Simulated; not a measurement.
Given:

SnC:
```yaml
crystal:
  lattice:
    - [3.55331, 0.00000, 0.00000]
    - [-1.77666, 3.07726, 0.00000]
    - [0.00000, 0.00000, 5.81787]
  atoms:
    - { symbol: Sn, position: [0.33333, 0.66667, 0.00025] }
    - { symbol: C, position: [0.66667, 0.33333, 0.12475] }
    - { symbol: Sn, position: [0.66667, 0.33333, 0.50025] }
    - { symbol: C, position: [0.33333, 0.66667, 0.62475] }
```

This is the PBEsol-relaxed structure. Cartesian axes are those of the cell as given.

Problem. All from the unnamed program at the PBEsol level (PAW), unless another level is named. Estimate the hole effective mass with spin–orbit coupling.

Solution. 0.19, 0.19, 1.3 mₑ (principal values).

Problem. Predict the gap with spin–orbit coupling.

Solution. 0.95 eV.

Problem. Predict the hole effective mass, band 2 of 2 at the edge.

Solution. 0.093 along x, 1.2 along z (mₑ).

Problem. Next, the band gap?

Solution. 0.96 eV (direct).

Problem. Predict the weight of the valence-edge state by species (Voronoi cells).

Solution. C 86 %, Sn 14 %.

Space group P6_3mc (wurtzite). The start of the workflow was typed in or built on a structure type; neither database checked (COD, Materials Project) lists it. Whether it is the stable phase at ambient conditions was not checked. Symmetry was held in the PBEsol relaxation; of distortions, only those at the zone centre were tested. Its formation energy is positive at this level, so the cell may be metastable or incomplete. Scalar-relativistic: spin–orbit coupling is off unless named, which matters more the heavier the elements.

Potentials: the earlier of the program's two PAW sets. The files were generated under PBE; for other functionals the program regenerates the frozen cores, and for LDA and PBEsol the local potential too.
